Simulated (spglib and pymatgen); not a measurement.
Film: SnF4, I4/mmm (No. 139), a = b = 4.0783 Å, c = 7.7693 Å, α = β = γ = 90.00°.

Substrate: Al2O3, R-3c, hexagonal axes (No. 167), a = b = 4.8050 Å, c = 13.1162 Å, α = β = 90.00°, γ = 120.00°; face (001).

### Question
Find a small coincidence cell for low-index faces of SnF4 on Al2O3 (001), and its misfit.

### Answer
This is not unique; one that fits is lattice matching after Zur and McGill, cells up to 250 Å², about 3 % in length and 1 % in angle, strain as put on the film; geometry alone, chemistry at the interface ignored.

```json
[
 {"film face": "(001)", "film meshes": "6", "substrate meshes": "5", "area (Å²)": "100.0", "side 1 (Å)": "8.32", "side 2 (Å)": "12.71", "angle (°)": "70.9", "strain 1 (%)": "+2.0", "strain 2 (%)": "-1.4"},
 {"film face": "(100)", "film meshes": "6", "substrate meshes": "10", "area (Å²)": "200.0", "side 1 (Å)": "8.32", "side 2 (Å)": "24.03", "angle (°)": "90.0", "strain 1 (%)": "+2.0", "strain 2 (%)": "+3.1"},
 {"film face": "(110)", "film meshes": "7", "substrate meshes": "8", "area (Å²)": "160.0", "side 1 (Å)": "4.81", "side 2 (Å)": "33.29", "angle (°)": "90.0", "strain 1 (%)": "-0.7", "strain 2 (%)": "+2.7"},
 {"film face": "(101)", "film meshes": "10", "substrate meshes": "9", "area (Å²)": "180.0", "side 1 (Å)": "4.81", "side 2 (Å)": "37.53", "angle (°)": "86.3", "strain 1 (%)": "-0.7", "strain 2 (%)": "+1.3"}
]
```

Al2O3: Coordinates from mp-1143 of the Materials Project (computed, not measured).

The structure is the DFT-relaxed one (GGA, GGA+U or r2SCAN) of Materials Project entry mp-2706. (spglib and pymatgen; tolerance 0.01 Å.)
